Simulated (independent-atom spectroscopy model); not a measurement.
**X-ray reflectivity of Nb / In₂O₃ / V / Si**

Calculated: specular X-ray reflectivity by Parratt recursion with Névot-Croce roughness and Henke factors; no beam divergence or background; θ is the grazing angle of incidence, not 2θ. Photon energy 6930.3 eV; layers from the top.

```tsv
layer	density (g/cm³)	thickness (nm)	roughness of its top (nm)
Nb	8.31	36.7	0.24
In₂O₃	6.59	3.63	0.12
V	5.58	6.25	0.14
Si	2.33	substrate	0.3
```

(θ (°), log₁₀ R): (0.070, -0.01), (0.090, -0.01), (0.110, -0.02), (0.130, -0.02), (0.150, -0.02), (0.170, -0.03), (0.190, -0.03), (0.210, -0.04), (0.230, -0.04), (0.250, -0.04), (0.270, -0.05), (0.290, -0.06), (0.310, -0.06), (0.330, -0.07), (0.350, -0.08), (0.370, -0.09), (0.390, -0.11), (0.410, -0.14), (0.430, -0.18), (0.450, -0.28), (0.470, -0.49), (0.490, -0.67), (0.510, -0.81), (0.530, -1.02), (0.550, -1.15), (0.570, -1.13), (0.590, -1.22), (0.610, -1.50), (0.630, -1.60), (0.650, -1.45), (0.670, -1.47), (0.690, -1.72), (0.710, -1.99), (0.730, -1.85), (0.750, -1.74), (0.770, -1.84), (0.790, -2.09), (0.810, -2.18), (0.830, -2.07), (0.850, -2.07), (0.870, -2.23), (0.890, -2.36), (0.910, -2.28), (0.930, -2.22), (0.950, -2.33), (0.970, -2.61), (0.990, -2.68), (1.010, -2.43), (1.030, -2.31), (1.050, -2.42), (1.070, -2.77), (1.090, -3.07), (1.110, -2.73), (1.130, -2.50), (1.150, -2.51), (1.170, -2.75), (1.190, -3.14), (1.210, -3.12), (1.230, -2.84), (1.250, -2.75)

The reflectivity stays below one half from 0.47° on. Away from its ends the grid shows 7 minima deeper than 0.02 in log₁₀ R, and log₁₀ R is -2.8 at 1.25°.
